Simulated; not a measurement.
```
CELL_PARAMETERS angstrom
     -4.04285     4.04285     4.04285
      4.04285    -4.04285     4.04285
      4.04285     4.04285    -4.04285
ATOMIC_POSITIONS crystal
  Si 0.25000 0.62500 0.37500
  Si 0.75000 0.87500 0.12500
  Si 0.37500 0.25000 0.62500
  Si 0.12500 0.75000 0.87500
  Si 0.62500 0.37500 0.25000
  Si 0.87500 0.12500 0.75000
  P  0.00973 0.00973 0.00973
  P  0.50000 0.00000 0.49027
  P  0.00000 0.49027 0.50000
  P  0.49027 0.50000 0.00000
  P  0.50973 0.50973 0.50973
  P  0.50000 0.00000 0.99027
  P  0.99027 0.50000 0.00000
  P  0.00000 0.99027 0.50000
```

Give the reciprocal lattice vectors (with 2π) and the volume of the Brillouin zone.

rows in 1/Å:
```
0.0000  0.7771  0.7771
0.7771  0.0000  0.7771
0.7771  0.7771  0.0000
```

Zone volume 0.9385 Å⁻³.

Reduce the Γ-centred 8×8×8 Monkhorst–Pack mesh by symmetry and time reversal: how many points are left?

29 of 512.

The structure was relaxed: PBE, not spin-polarised, no dispersion term. This is a model phase: the elements were set into a structure type, and it need not exist. Analysis: spglib and pymatgen, 0.01 Å.
